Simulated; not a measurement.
Here is the system:

ScAl3:
```
ScAl3
1.0
    4.03111     0.00000     0.00000
    0.00000     4.03111     0.00000
    0.00000     0.00000     4.03111
Sc Al
1 3
Cartesian
  0.00000   0.00000   0.00000
  2.01556   0.00000   2.01556
  0.00000   2.01556   2.01556
  2.01556   2.01556   0.00000
```

This is the LDA-relaxed structure.

Question: All from the unnamed program at the LDA level (PAW), unless another level is named. Estimate the formation energy from the elements (no fitted shifts).

Answer: -501 meV/atom.

Question: What about the density of states at the Fermi level?

Answer: 0.32 states/eV per atom (mean over ±0.08 eV).

Space group Pm-3m (Cu3Au type). Symmetry was held in the LDA relaxation. The run is not spin-polarised. The references are the lowest solids computed at this level, not always the standard phases.

Potentials: the earlier of the program's two PAW sets. The files were generated under PBE; for other functionals the program regenerates the frozen cores, and for LDA and PBEsol the local potential too.
